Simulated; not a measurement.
## ThAs₂: reading a single point

```
CELL_PARAMETERS angstrom
4.11083 0.00000 0.00000
0.00000 4.11083 0.00000
0.00000 0.00000 8.62712
ATOMIC_POSITIONS crystal
As 0.00000 0.00000 0.00000
As 0.50000 0.50000 0.00000
As 0.50000 0.00000 0.64000
As 0.00000 0.50000 0.36000
Th 0.50000 0.00000 0.28000
Th 0.00000 0.50000 0.72000
```

Single point with PBEsol, no spin polarisation. Cutoff 420 eV, PAW datasets, 8×8×4 Γ-centred k mesh, fermi-dirac filling (width 0.1449 eV).

Forces: The largest is on As3 (and as large on other atoms): 0.09 eV/Å, components (0.00, 0.00, -0.09). It makes 103° with the line to a nearest neighbour, Th6 at 2.99 Å.
Contacts: As–As at 2.91 Å: least valence density 0.25 e/Å³ and ELF 0.45 there. As–Th at 2.99 Å: least valence density 0.30 e/Å³ and ELF 0.35 there. These are pseudo-fields; inside the PAW spheres they differ from the all-electron ones.
Charges: Bader charges in e: Th +1.78, As -1.22 to -0.56. In the mean Th gives up most and As takes most.
Electronic structure: It is a metal, with about 2.1 states/eV a cell as the mean within 0.25 eV of the Fermi level, mostly As p (64 %) and Th f (18 %).
Formation energy: -1.04 eV an atom against the elements' usual phases (free molecules for gases, crystals otherwise, with no correction for O₂ or N₂), so it is bound against them; other compounds may still compete. Relaxing would lower it.

Origin: a database entry at a rescaled volume.

Run time: the run behind this (6 atoms in its input) took 90 s of wall time on one thread (processor not recorded). The program was a development build.
